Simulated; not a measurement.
Given:

SiS₂:
```yaml
crystal:
  lattice:
    - [-2.89998, 4.95282, 2.77257]
    - [2.89998, -4.95282, 2.77257]
    - [2.89998, 4.95282, -2.77257]
  atoms:
    - { symbol: Si, position: [0.75000, 0.75000, 0.00000] }
    - { symbol: Si, position: [0.25000, 0.25000, 0.00000] }
    - { symbol: S, position: [0.88533, 0.80029, 0.68562] }
    - { symbol: S, position: [0.11467, 0.19971, 0.31438] }
    - { symbol: S, position: [0.61467, 0.30029, 0.91496] }
    - { symbol: S, position: [0.38533, 0.69971, 0.08504] }
```

This is the r²SCAN-relaxed structure. x, y and z are the axes in which the lattice vectors are written.

All from the unnamed program at the r²SCAN level (PAW), unless another level is named. Give the formation energy from the elements (no fitted shifts).

-0.76 eV/atom.

What about the band gap?

3.30 eV (indirect).

Give the valence-band maximum.

off the standard path, at k = (0.271, -0.271, -0.281).

Space group Ibam. The cell was relaxed with r²SCAN under the symmetry of its start. A crystal of weakly bound chains computed without a dispersion correction: the cell and the soft elastic constants depend strongly on that. The references are the lowest solids computed at this level, not always the standard phases.

Potentials: the later of the program's two PAW sets.
